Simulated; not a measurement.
Given:

WO₃:
```
CELL_PARAMETERS angstrom
      3.82611     0.00000     0.00000
      0.00000     3.82611     0.00000
      0.00000     0.00000     3.82611
ATOMIC_POSITIONS crystal
  W  0.00000 0.00000 0.00000
  O  0.00000 0.00000 0.50000
  O  0.50000 0.00000 0.00000
  O  0.00000 0.50000 0.00000
```

This is the PBE-relaxed structure.

Problem. All from DFT-PBE with PAW potentials, unless another level is named. Predict the HSE06 gap on the PBE cell.

Solution. 1.65 eV.

Problem. Give the electron effective mass, band 3 of 3 at the edge.

Solution. 0.16 along [100], 0.16 along [110], 0.23 along [111] (mₑ).

Problem. What about the weight of the conduction-edge state by species (Voronoi cells)?

Solution. W 73 %, O 27 %.

Problem. Give the Z2 indices of the occupied bands with spin–orbit coupling.

Solution. 0;(000).

Problem. Next, the conduction-band minimum?

Solution. at Γ.

Space group Pm-3m (ReO3 type). The first step of the workflow began from a Materials Project structure, measured or hypothetical; the Crystallography Open Database copy checked does not list it. COD files the formula under space group No. 2, 14, 62, 129, 130, 191, so this cell is another polymorph or a model. Whether it is the stable phase at ambient conditions was not checked. The PBE relaxation kept the symmetry of its start. At this level the phase is dynamically unstable (imaginary phonons). The run is not spin-polarised. No Hubbard U is applied. Spin–orbit coupling is left out wherever it is not named.

Potentials: the later of the program's two PAW sets.
